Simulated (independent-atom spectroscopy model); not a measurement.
**Angle-resolved photoemission from 7.3 nm In on Si**

Model calculation of the angle-resolved photoelectron peak ratio of a uniform film on a substrate, with effective attenuation lengths from TPP-2M inelastic mean free paths (nominal band gaps) corrected for elastic scattering by the single-scattering albedo, Dirac-Hartree-Slater cross sections, magic-angle geometry in the dipole approximation. Angles are from the surface normal. Film In (6.84 g/cm³) on Si (2.33 g/cm³), photon energy 1486.7 eV, peaks In 3d5/2 (film) and Si 2s (substrate).

Attenuation lengths: 2.01 nm for the film peak in the film, 2.49 nm for the substrate peak in the film and 2.75 nm in the substrate.

The ratio is R = R∞·[1 − exp(−d/(L_f cos θ))]/exp(−d/(L_s cos θ)), with L_f and L_s the first two lengths and R∞ = 7.207 the ratio of the bulk signals, which holds the third.

```tsv
emission angle (°)	film/substrate ratio
0	131
10	138
20	159
30	209
```
